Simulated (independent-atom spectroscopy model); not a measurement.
## Neutron scattering length density of CoBiO₃

Material: CoBiO₃, density 9.406 g/cm³ (from a DFT-relaxed cell). Calculated from tabulated bound coherent scattering lengths (real part) and cross sections, with absorption scaled as 1/v; nuclear scattering only.

Input settings:

```yaml
task: "neutron"
elements: ["Co", "Bi", "O"]
counts: [1, 1, 3]
density: 9.406   # g/cm^3
wavelength: 1.798   # A
hydrogen: "none present"
```

Wavelength 1.798 Å.

- Scattering length density: 5.10 × 10⁻⁶ Å⁻²
- Critical q: 0.0160 Å⁻¹
- Absorption coefficient: 0.667 cm⁻¹
- Incoherent coefficient: 0.0862 cm⁻¹
- N × coherent cross section (no crystal structure): 0.406 cm⁻¹
- 1/e length, absorption and incoherent: 13.3 mm
- X-ray scattering length density at Cu Kα (rₑNΣf₁, Henke): 64.7 × 10⁻⁶ Å⁻²
